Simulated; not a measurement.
HPbBrO in space group Pnma (No. 62; H on 4c, Pb on 4c, Br on 4c, O on 4c) under volume change, plane-wave PAW r²SCAN+D4, shape and atoms relaxed at each volume.

```json
[
 {"V (Å³/atom)": "17.252", "E − E(relaxed) (meV/atom)": "18.8", "P (GPa)": "3.96", "gap on the k-mesh (eV)": "3.55"},
 {"V (Å³/atom)": "17.821", "E − E(relaxed) (meV/atom)": "7.7", "P (GPa)": "2.37", "gap on the k-mesh (eV)": "3.60"},
 {"V (Å³/atom)": "18.390", "E − E(relaxed) (meV/atom)": "1.8", "P (GPa)": "1.06", "gap on the k-mesh (eV)": "3.62"},
 {"V (Å³/atom)": "18.959", "E − E(relaxed) (meV/atom)": "0.0", "P (GPa)": "0.00", "gap on the k-mesh (eV)": "3.63"},
 {"V (Å³/atom)": "19.527", "E − E(relaxed) (meV/atom)": "[?]", "P (GPa)": "[?]", "gap on the k-mesh (eV)": "[?]"},
 {"V (Å³/atom)": "20.096", "E − E(relaxed) (meV/atom)": "3.6", "P (GPa)": "-1.14", "gap on the k-mesh (eV)": "3.63"},
 {"V (Å³/atom)": "20.665", "E − E(relaxed) (meV/atom)": "[?]", "P (GPa)": "[?]", "gap on the k-mesh (eV)": "[?]"}
]
```

Problem. Some entries are withheld; supply them.

Solution. 
- 19.527, E − E(relaxed) (meV/atom): 1.1
- 19.527, P (GPa): -0.50
- 19.527, gap on the k-mesh (eV): 3.64
- 20.665, E − E(relaxed) (meV/atom): 9.3
- 20.665, P (GPa): -1.96
- 20.665, gap on the k-mesh (eV): 3.64

Problem. What does a third-order Birch–Murnaghan fit give for V₀, B₀ and B′?

Solution. V₀ = 19.05 Å³/atom, B₀ = 28.9 GPa, B′ = 6.5. These are rough: the pressure drops by 1.06 GPa over the volume step before the relaxed cell but by only 0.50 GPa over the equal step after it, then falls faster again on further expansion. The fit smooths over this, and its V₀ lies above the relaxed 18.959 Å³/atom.

The workflow started from a Materials Project entry (that database holds measured and hypothetical structures alike); the Crystallography Open Database copy checked does not list it. Its standing as an ambient phase is unchecked. The r²SCAN+D4 relaxation kept the symmetry of its start; of distortions, only those at the zone centre were tested. Spin–orbit coupling is left out wherever it is not named.

Potentials: the later of the program's two PAW sets.
